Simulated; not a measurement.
A starting guess for Ge2Mo:

```
CELL_PARAMETERS angstrom
      0.00000     4.20727     4.35150
      2.44280     0.00000     4.35150
      2.44280     4.20727     0.00000
ATOMIC_POSITIONS crystal
  Ge 0.66350 0.33650 0.66350
  Ge 0.33650 0.66350 0.33650
  Ge 0.58650 0.91350 0.58650
  Ge 0.91350 0.58650 0.91350
  Mo 0.00000 0.00000 0.00000
  Mo 0.25000 0.25000 0.25000
```

### Question
What pressure and largest force component does DFT-PBE with PAW potentials find here?

### Answer
6.9 GPa and 0.16 eV/Å.

### Question
Cell and atoms are relaxed under the start's symmetry. What changes?

### Answer
The volume grows by 4.2 % and the energy changes by -21 meV/atom; space group Fddd. Structure at the end of this first relaxation, on a coarse k-mesh:
```
CELL_PARAMETERS angstrom
      0.00000     4.34681     4.43207
      2.41843     0.00000     4.43207
      2.41843     4.34681     0.00000
ATOMIC_POSITIONS crystal
  Ge 0.66333 0.33667 0.66333
  Ge 0.33667 0.66333 0.33667
  Ge 0.58667 0.91333 0.58667
  Ge 0.91333 0.58667 0.91333
  Mo 0.00000 0.00000 0.00000
  Mo 0.25000 0.25000 0.25000
```

The cell is a constructed one: a structure type filled with these elements; neither database checked (COD, Materials Project) lists it. COD files the formula under space group No. 62, so this cell is another polymorph or a model. Whether it is the stable phase at ambient conditions was not checked. The PBE relaxation kept the symmetry of its start; whether a distortion lowers the energy is not shown. The run is not spin-polarised.

Potentials: the later of the program's two PAW sets.
